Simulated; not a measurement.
Na2Se (anti-fluorite) is sheared across one {100} plane: the third cell vector gains the shift, so faults repeat every 10.2 Å. The cut lies between planes 1.69 Å apart; the cell height is held.

```
Na2Se
1.0
    4.78859     0.00000     0.00000
    0.00000     4.78859     0.00000
    2.39429     2.39429    10.15813
Na Se
6 3
Direct
  0.91667   0.41667   0.08333
  0.25000   0.75000   0.41667
  0.58333   0.08333   0.75000
  0.41667   0.91667   0.08333
  0.75000   0.25000   0.41667
  0.08333   0.58333   0.75000
  0.00000   0.00000   0.91667
  0.33333   0.33333   0.25000
  0.66667   0.66667   0.58333
```

In-plane vectors a = (4.789, 0.000) Å, b = (0.000, 4.789) Å, area 22.93 Å². The shift is s times the vector a + b (length 6.772 Å), so s = 1 restores the start. The shift is rigid: no atom relaxes. γ = [E(shift) − E(0)] / area.

Method: PBEsol (plane waves to 420 eV, PAW, scalar-relativistic). k mesh 6×6×6 (Γ-centred), Fermi-Dirac smearing 0.05 eV. E is the zero-smearing estimate. Faults lie only 10.2 Å apart, and holding the cell height and the atoms raises γ above its relaxed value. Na2Se was relaxed with its symmetry unable to fall. γ is measured from zero shift.

| s | γ (mJ/m²) |
|---|---|
| 0.000 | 0 |
| 0.083 | 154 |
| 0.167 | 527 |
| 0.250 | 817 |
| 0.333 | 790 |
| 0.417 | 614 |
| 0.500 | 535 |
| 0.583 | 614 |
| 0.667 | 790 |
| 0.750 | 817 |
| 0.833 | 527 |
| 0.917 | 154 |

Task: Does γ have a local minimum between the ends of the line, and at which s?

Result: s = 0.500.

Task: Which barrier is met on the easier way from s = 0 (or 1) to s = 0.500?

Result: 817 mJ/m².

Task: By a periodic cubic spline through the points, what shear stress does the steepest rise of γ from s = 0 correspond to?

Result: 7.1 GPa. A slope of 1 mJ/m² per Å is 0.01 GPa.

(The slope of γ gives the shear force per area between the displaced halves; near zero shift its curvature is an elastic stiffness.)
